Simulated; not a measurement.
The relaxed structure here is a generated cell of Pt: the first start was made by placing the elements on the sites of a structure type, and the end was not matched to a known phase here, so it may be hypothetical. Known forms of Pt include space group No. 225.

The end point of a relaxation of Pt. Space group P6₃/mmc (No. 194), hcp (Mg type). Method: r2SCAN (plane waves to 500 eV, PAW, scalar-relativistic).

Space group P6₃/mmc (No. 194); a = b = 2.736 Å, c = 4.753 Å, α = β = 90.00°, γ = 120.00°

```tsv
atom	site	symmetry	x	y	z
Pt	2c	-6m2	0.3333	0.6667	0.2500
```

For Pt, the volume per atom is 15.41 Å³ and the density is 21.02 g/cm³. The band gap is zero (metallic) and the density of states at the Fermi level is about 1.7 states/eV/atom (0.05 eV Fermi–Dirac broadening, 19×19×10 k-mesh). The shortest distances comes out as Pt–Pt 2.74 Å and the k-mesh comes out as 19×19×10.

No spin polarisation in the result.

The run could not lose the symmetry of its start, so the end can be a saddle point.

All atoms sit on sites fixed by symmetry, so only the cell could relax.
